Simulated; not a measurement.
Input file for the program:

Input:
```yaml
crystal:
  lattice:
    - [2.8870560117, 0.0, 0.0]
    - [-1.4435280058, 2.4755087606, 0.0]
    - [0.0, 0.0, 37.0]
  periodic: [true, true, false]
  atoms:
    - { symbol: O, position: [0.0, 0.0, 0.4294155757] }
    - { symbol: W, position: [0.6666666667, 0.3333333333, 0.4623086494] }
    - { symbol: C, position: [0.0, 0.0, 0.5] }
    - { symbol: W, position: [0.3333333333, 0.6666666667, 0.5376913506] }
    - { symbol: O, position: [0.0, 0.0, 0.5705844243] }
kpoints:
  mp_grid: { grid: [24, 24, 1] }
hamiltonian:
  xc: r2scan
  dispersion: d4
  pseudopotentials: { kind: paw }
scf:
  occupations: { method: gaussian, width: 0.05 }
relax:
  f_tol: 0.005
  max_steps: 150
output:
  eigenvalues: true
  stress: true
  write_potential: true
  volumetric_format: []
```

Output (shortened):

```
WARN output.stress: scf.convergence.dr2_threshold = 2.5e-8 eV (the default of a walk held to its f_tol) is looser than the 5e-10 eV advised for a printed …
Pseudopotential: O, paw, valence charge 6
Pseudopotential: W, paw, valence charge 14
Pseudopotential: C, paw, valence charge 4
Functional definition: r2SCAN
Crystal: 5 atoms, lattice volume = 264.437 Å³
Basis set: ecut = 500 eV, 6643 PW (Γ), exchange–correlation on 96×96×1080 points (64 copies of the dense FFT grid, shifted against one another)
Bands: 27, of which v1, the nominal top of the filled ones, is band 22 counted from 1 (21 counted from 0)
Symmetry: 4 space group operations
Space group: C2/m (ITA 12), of the structure as read, at distance tolerance 6.4e-5 Å
k-points: 157 of 576
SCF iter   1: F=—  HF=-22184.333922 eV  |F-HF|=—  |Δ(HF+E_count)|=         —  Δρ=7.69e-3  dr2=2.03e-1  dr2_τ=4.15e-1  ethr=1.77e-3  ⟨swp⟩=18.2  Hψ=38733  notcnv=0
preconditioner: auto → LDOS
SCF iter   2: F=—  HF=-22184.829153 eV  |F-HF|=—  |Δ(HF+E_count)|=   4.95e-1  Δρ=1.75e-2  dr2=2.21e0  dr2_τ=8.00e-2  ethr=4.60e-4  ⟨swp⟩=6.0  Hψ=15421  notcnv=0  defer=146  recentre
SCF iter   3: F=—  HF=-22184.516163 eV  |F-HF|=—  |Δ(HF+E_count)|=   3.13e-1  Δρ=4.91e-3  dr2=7.65e-2  dr2_τ=1.76e-3  ethr=4.60e-4  ⟨swp⟩=5.7  Hψ=13664  notcnv=0  defer=144
SCF iter   4: F=—  HF=-22184.519611 eV  |F-HF|=—  |Δ(HF+E_count)|=   3.45e-3  Δρ=1.62e-3  dr2=5.67e-3  dr2_τ=7.71e-4  ethr=1.74e-4  ⟨swp⟩=3.7  Hψ=9558  notcnv=0  defer=149
SCF iter   5: F=—  HF=-22184.520156 eV  |F-HF|=—  |Δ(HF+E_count)|=   5.46e-4  Δρ=5.78e-4  dr2=1.41e-3  dr2_τ=4.85e-5  ethr=1.29e-5  ⟨swp⟩=3.6  Hψ=10131  notcnv=0  defer=147
SCF iter   6: F=—  HF=-22184.520001 eV  |F-HF|=—  |Δ(HF+E_count)|=   1.55e-4  Δρ=9.99e-5  dr2=1.47e-5  dr2_τ=9.80e-7  ethr=3.21e-6  ⟨swp⟩=3.2  Hψ=8220  notcnv=0  defer=147
SCF iter   7: F=—  HF=-22184.519883 eV  |F-HF|=—  |Δ(HF+E_count)|=   1.18e-4  Δρ=3.75e-5  dr2=2.88e-6  dr2_τ=3.45e-7  ethr=3.33e-8  ⟨swp⟩=4.4  Hψ=11986  notcnv=0  defer=147
SCF iter   8: F=-22184.519883 eV  HF=-22184.519883 eV  |F-HF|=4.38e-8  |Δ(HF+E_count)|=   2.52e-7  Δρ=7.77e-6  dr2=1.02e-7  dr2_τ=7.24e-9  ethr=1.42e-9  ⟨swp⟩=33.4  Hψ=66715  notcnv=0
SCF 1 converged in 8 iterations: F = -22184.519883 eV  dr2 = 1.02e-7
relax step   1: F+E_penalty+E_count = -22184.51988316 eV  Δ(F+E_penalty+E_count) = +0.000e0 eV  max|allowed force component| = 1.120e-1 eV/Å  Δτ_max = 0.0000 Å  (8 SCF iters, dr2 threshold 6.25e-7 eV, accepted)
Crystal: 5 atoms, lattice volume = 264.437 Å³
iter 1 solved again at ethr=2.22e-6 eV; its pass at ethr=3.10e-3 eV (dr2=9.76e-4 eV) is discarded
SCF iter   1: F=—  HF=-22184.516848 eV  |F-HF|=—  |Δ(HF+E_count)|=         —  Δρ=8.38e-4  dr2=8.52e-4  dr2_τ=1.65e-2  ethr=2.22e-6  ⟨swp⟩=4.1  Hψ=17637  notcnv=0  defer=146
preconditioner: auto → LDOS
SCF iter   2: F=—  HF=-22184.521007 eV  |F-HF|=—  |Δ(HF+E_count)|=   4.16e-3  Δρ=6.48e-4  dr2=1.08e-3  dr2_τ=9.10e-5  ethr=1.94e-6  ⟨swp⟩=4.4  Hψ=11158  notcnv=0  defer=146
SCF iter   3: F=—  HF=-22184.520727 eV  |F-HF|=—  |Δ(HF+E_count)|=   2.80e-4  Δρ=2.23e-4  dr2=1.53e-4  dr2_τ=1.83e-5  ethr=1.94e-6  ⟨swp⟩=3.7  Hψ=10136  notcnv=0  defer=146
SCF iter   4: F=—  HF=-22184.520573 eV  |F-HF|=—  |Δ(HF+E_count)|=   1.55e-4  Δρ=7.87e-5  dr2=1.35e-5  dr2_τ=2.19e-6  ethr=3.48e-7  ⟨swp⟩=3.1  Hψ=8080  notcnv=0  defer=146
SCF iter   5: F=—  HF=-22184.520574 eV  |F-HF|=—  |Δ(HF+E_count)|=   8.87e-7  Δρ=3.76e-5  dr2=8.45e-6  dr2_τ=6.37e-7  ethr=3.06e-8  ⟨swp⟩=3.3  Hψ=9493  notcnv=0  defer=146
SCF iter   6: F=-22184.520572 eV  HF=-22184.520573 eV  |F-HF|=1.76e-7  |Δ(HF+E_count)|=   1.01e-6  Δρ=1.23e-5  dr2=3.57e-7  dr2_τ=2.84e-8  ethr=1.78e-9  ⟨swp⟩=28.4  Hψ=65548  notcnv=0
SCF 2 converged in 6 iterations: F = -22184.520572 eV  dr2 = 3.57e-7
relax step   2: F+E_penalty+E_count = -22184.52057245 eV  Δ(F+E_penalty+E_count) = -6.893e-4 eV  max|allowed force component| = 3.733e-2 eV/Å  Δτ_max = 0.0107 Å  (6 SCF iters, dr2 threshold 7.84e-7 eV, accepted)
Crystal: 5 atoms, lattice volume = 264.437 Å³
SCF iter   1: F=—  HF=-22184.520455 eV  |F-HF|=—  |Δ(HF+E_count)|=         —  Δρ=2.62e-4  dr2=7.33e-5  dr2_τ=2.13e-3  ethr=2.11e-6  ⟨swp⟩=4.0  Hψ=13174  notcnv=0  defer=69
preconditioner: auto → LDOS
SCF iter   2: F=—  HF=-22184.520823 eV  |F-HF|=—  |Δ(HF+E_count)|=   3.68e-4  Δρ=2.06e-4  dr2=1.05e-4  dr2_τ=9.91e-6  ethr=1.67e-7  ⟨swp⟩=4.6  Hψ=13180  notcnv=0  defer=60
SCF iter   3: F=—  HF=-22184.520804 eV  |F-HF|=—  |Δ(HF+E_count)|=   1.90e-5  Δρ=1.07e-4  dr2=3.52e-5  dr2_τ=3.80e-6  ethr=1.67e-7  ⟨swp⟩=4.0  Hψ=10725  notcnv=0  defer=60
SCF iter   4: F=—  HF=-22184.520797 eV  |F-HF|=—  |Δ(HF+E_count)|=   7.46e-6  Δρ=2.53e-5  dr2=2.37e-6  dr2_τ=1.10e-7  ethr=7.99e-8  ⟨swp⟩=3.1  Hψ=7644  notcnv=0  defer=60
SCF iter   5: F=—  HF=-22184.520797 eV  |F-HF|=—  |Δ(HF+E_count)|=   2.33e-7  Δρ=1.38e-5  dr2=9.74e-7  dr2_τ=5.75e-8  ethr=5.38e-9  ⟨swp⟩=3.7  Hψ=10542  notcnv=0  defer=60
SCF iter   6: F=-22184.520797 eV  HF=-22184.520797 eV  |F-HF|=8.69e-9  |Δ(HF+E_count)|=   1.44e-7  Δρ=3.28e-6  dr2=1.14e-8  dr2_τ=5.46e-9  ethr=1.98e-10  ⟨swp⟩=24.6  Hψ=61697  notcnv=0
SCF 3 converged in 6 iterations: F = -22184.520797 eV  dr2 = 1.14e-8
relax step   3: F+E_penalty+E_count = -22184.52079658 eV  Δ(F+E_penalty+E_count) = -2.241e-4 eV  max|allowed force component| = 1.670e-2 eV/Å  Δτ_max = 0.0033 Å  (6 SCF iters, accepted)
Crystal: 5 atoms, lattice volume = 264.437 Å³
SCF iter   1: F=—  HF=-22184.520922 eV  |F-HF|=—  |Δ(HF+E_count)|=         —  Δρ=1.18e-4  dr2=2.30e-5  dr2_τ=3.57e-4  ethr=4.30e-7  ⟨swp⟩=3.7  Hψ=11225  notcnv=0
preconditioner: auto → LDOS
SCF iter   2: F=—  HF=-22184.520825 eV  |F-HF|=—  |Δ(HF+E_count)|=   9.73e-5  Δρ=3.96e-5  dr2=3.16e-6  dr2_τ=3.29e-7  ethr=5.24e-8  ⟨swp⟩=4.0  Hψ=12324  notcnv=0
SCF iter   3: F=—  HF=-22184.520825 eV  |F-HF|=—  |Δ(HF+E_count)|=   5.80e-7  Δρ=2.75e-5  dr2=2.37e-6  dr2_τ=2.26e-7  ethr=7.18e-9  ⟨swp⟩=3.9  Hψ=11080  notcnv=0
SCF iter   4: F=—  HF=-22184.520824 eV  |F-HF|=—  |Δ(HF+E_count)|=   4.10e-7  Δρ=6.12e-6  dr2=2.61e-7  dr2_τ=2.21e-8  ethr=5.39e-9  ⟨swp⟩=2.9  Hψ=7374  notcnv=0
SCF iter   5: F=—  HF=-22184.520824 eV  |F-HF|=—  |Δ(HF+E_count)|=   2.52e-8  Δρ=3.28e-6  dr2=5.17e-8  dr2_τ=4.87e-9  ethr=5.92e-10  ⟨swp⟩=4.0  Hψ=10055  notcnv=0
SCF iter   6: F=-22184.520824 eV  HF=-22184.520824 eV  |F-HF|=9.28e-10  |Δ(HF+E_count)|=   8.53e-9  Δρ=1.10e-6  dr2=4.31e-9  dr2_τ=1.37e-10  ethr=7.04e-11  ⟨swp⟩=24.4  Hψ=52751  notcnv=0
SCF 4 converged in 6 iterations: F = -22184.520824 eV  dr2 = 4.31e-9
relax step   4: F+E_penalty+E_count = -22184.52082416 eV  Δ(F+E_penalty+E_count) = -2.759e-5 eV  max|allowed force component| = 1.974e-3 eV/Å  Δτ_max = 0.0020 Å  (6 SCF iters, accepted)
Crystal: 5 atoms, lattice volume = 264.437 Å³
iter 1 solved again at ethr=9.90e-12 eV; its pass at ethr=3.10e-3 eV (dr2=4.36e-9 eV) is discarded
SCF iter   1: F=—  HF=-22184.520824 eV  |F-HF|=—  |Δ(HF+E_count)|=         —  Δρ=1.09e-6  dr2=4.30e-9  dr2_τ=1.36e-10  ethr=9.90e-12  ⟨swp⟩=1.8  Hψ=32244  notcnv=0
preconditioner: auto → LDOS
SCF iter   2: F=—  HF=-22184.520824 eV  |F-HF|=—  |Δ(HF+E_count)|=   6.35e-9  Δρ=2.05e-6  dr2=3.37e-8  dr2_τ=1.38e-9  ethr=9.77e-12  ⟨swp⟩=19.0  Hψ=50601  notcnv=0  recentre
SCF iter   3: F=-22184.520824 eV  HF=-22184.520824 eV  |F-HF|=5.97e-10  |Δ(HF+E_count)|=   5.52e-9  Δρ=4.05e-7  dr2=7.48e-10  dr2_τ=5.35e-11  ethr=9.77e-12  ⟨swp⟩=13.8  Hψ=44870  notcnv=0
SCF 5 converged in 3 iterations: F = -22184.520824 eV  dr2 = 7.48e-10
WARN: The output density's exchange-correlation potential varies sharply where the density is thin …
the relaxation is at rest under the 4 symmetry operations that the run kept from its start: a minimum is not shown …
SCF converged after 3 iterations
Free energy (F): -22184.520824 eV
Harris-Foulkes:  -22184.520824 eV  (|F-HF|=5.97e-10)
Internal energy: -22184.520541 eV  (E = F + TS)
E sigma→0 (E₀):  -22184.520683 eV
Entropy (-TS):   -0.000283 eV (-0.057 meV/atom)
Fermi energy:    -7.124958 eV
--- Per-component energies (eV) ---
  E_band       = -1311.251421
  E_kinetic    = 1347.757435
  E_local      = -177446.990686  (includes V_loc(G=0)·N_el)
  E_nonlocal   = 120.506872
  E_hartree    = 87883.396555
  E_xc         = -693.583119
  E_vxc        = -798.081519  (∫ρ·V_xc dr)
  E_paw        = -17605.600811  (= ΣΔE_a)
  E_vpaw       = -345.102888  (= ΣTr[D̂ρ^β])
  E_aug_tail   = 0.001895  (compensation charges beyond the density's cutoff)
  E_vtau       = 43.868523  (kinetic-family band-sum trace: ∫τ·v_τ [+ j·A + Jᵃ·Aᵃ] dr)
  E_ewald      = 84211.722990
  E_disp       = -0.467119  (pairwise vdW)
  E_core_change = -1.264553  (= ΣΔE_core)
  E_smearing   = -0.000283  (= −TS)
  E_closure    =  0.000000  (closes the sum)
  Σ components = -22184.520824   (vs F -22184.520824, Δ=0.00e0)
  [band-id]    e_kinetic+e_local+e_nonlocal+2·e_hartree+e_vxc+e_vpaw+e_augmentation_tail+e_vtau = -1311.247257   (vs E_band -1311.251421, Δ=4.16e-3)
--- Forces (eV/Å), atoms counted from 1 ---
  atom   1  O      0.00000000    -0.00072732    -0.00012757
  atom   2  W      0.00000000    -0.00195963     0.00007188
  atom   3  C      0.00000000     0.00000000     0.00000000
  atom   4  W      0.00000000     0.00195963    -0.00007188
  atom   5  O      0.00000000     0.00072732     0.00012757
  max |Σ_I F_I| component: 2.17e-19 eV/Å
--- 2D stress c σ (N/m, compression-positive) ---
       -4.453726       0.000000       0.000000
        0.000000      -1.689766       0.000000
        0.000000       0.000000       0.000000
  P = ½ c Tr σ = -3.0717 N/m
--- Band table (eV; the first three rows and the last of 157) ---
  k-point 0: bands = ["-83.8456", "-83.8343", "-47.6953", "-47.4557", "-47.0323", "-47.0203", "-47.0093", "-46.9975", "-27.8727", "-27.7260", "-21.1554", "-15.8399", "-13.4350", "-12.4185", "-12.2996", "-12.2973", "-12.1927", "-10.2036", "-10.1121", …
  k-point 1: bands = ["-83.8442", "-83.8330", "-47.6910", "-47.4536", "-47.0367", "-47.0271", "-47.0238", "-47.0153", "-27.8550", "-27.7136", "-21.1406", "-15.7926", "-13.4145", "-12.3871", "-12.3478", "-12.2806", "-12.2590", "-10.2516", "-10.1940", …
  k-point 2: bands = ["-83.8403", "-83.8293", "-47.6785", "-47.4474", "-47.0794", "-47.0668", "-47.0497", "-47.0341", "-27.8045", "-27.6779", "-21.0958", "-15.6550", "-13.3680", "-12.4687", "-12.4349", "-12.2992", "-12.2339", "-10.4318", "-10.3805", …
  k-point 156: bands = ["-83.7685", "-83.7646", "-47.8150", "-47.7925", "-47.4595", "-47.4246", "-47.3903", "-47.3252", "-27.1522", "-27.1514", "-19.7179", "-14.4912", "-14.3037", "-13.6791", "-13.5111", "-12.5572", "-11.7295", "-11.5455", "-11.1959", …
--- Relaxed structure (4 steps of the walk, 4 accepted, 0 SCFs on fresh bases) ---
  F+E_penalty+E_count = -22184.52082416 eV   max|allowed force component| = 1.974e-3 eV/Å
  cell:  # Å, volume = 264.4365 Å³
    - [2.8870560117, -2.9156223624838796e-11, 0.0]
    - [-1.443528005825, 2.475508760614578, 0.0]
    - [0.0, 0.0, 37.0]
  atoms:
    - { symbol: O, position: [0.0011456137351563095, 0.0022912274703126186, 0.4295990530953378] }
    - { symbol: W, position: [0.6667693456997035, 0.3335386913994069, 0.46238136690743686] }
    - { symbol: C, position: [0.0, 0.0, 0.4999999999999999] }
    - { symbol: W, position: [0.33323065430029636, 0.6664613086005928, 0.537618633092563] }
    - { symbol: O, position: [-0.0011456137351563095, -0.0022912274703126186, 0.570400946904662] }
```

Cost: around 13 core-minutes (rough) on shared cores.

This run is a variant of the relaxed cell: strain +1 % along x, +0 % along y, atoms relaxed.

The layer was typed in or built on a layer type; whether it exists free-standing was not checked. The strained cell keeps its size and symmetry.

Potentials: the later of the program's two PAW sets.

The program is a plane-wave DFT code.
